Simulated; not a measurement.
Each is relaxed and computed with r²SCAN in a plane-wave PAW code. Which is the only metal?
A) Te2Mo, P6_3/mmc (Te on 4f, Mo on 2c)
B) SiGe, wurtzite
C) Ge3Mo5, I4/mcm (Ge on 4a, Ge on 8h, Mo on 16k, Mo on 4b)
D) BaGaGeH, P3m1 (Ba on 1b, Ga on 1a, Ge on 1c, H on 1a)

C, Ge3Mo5, I4/mcm (Ge on 4a, Ge on 8h, Mo on 16k, Mo on 4b). Ge3Mo5: metal; Te2Mo: gap 1.05 eV (indirect); SiGe: gap 0.66 eV (indirect); BaGaGeH: gap 0.56 eV. Standing as an ambient phase not checked: Ge3Mo5, I4/mcm (Ge on 4a, Ge on 8h, Mo on 16k, Mo on 4b); SiGe, wurtzite; BaGaGeH, P3m1 (Ba on 1b, Ga on 1a, Ge on 1c, H on 1a). Weakly bound layers, chains or molecules computed without a dispersion correction, so cells and soft constants are ill determined: Te2Mo, P6_3/mmc (Te on 4f, Mo on 2c). All cells were relaxed under the symmetry of their starts (and spin orders); stability against distortions was not tested throughout. Rows with no word on spin ran without spin polarisation. Scalar-relativistic: spin–orbit coupling is off unless named, which matters more the heavier the elements.

Potentials: the later of the program's two PAW sets.
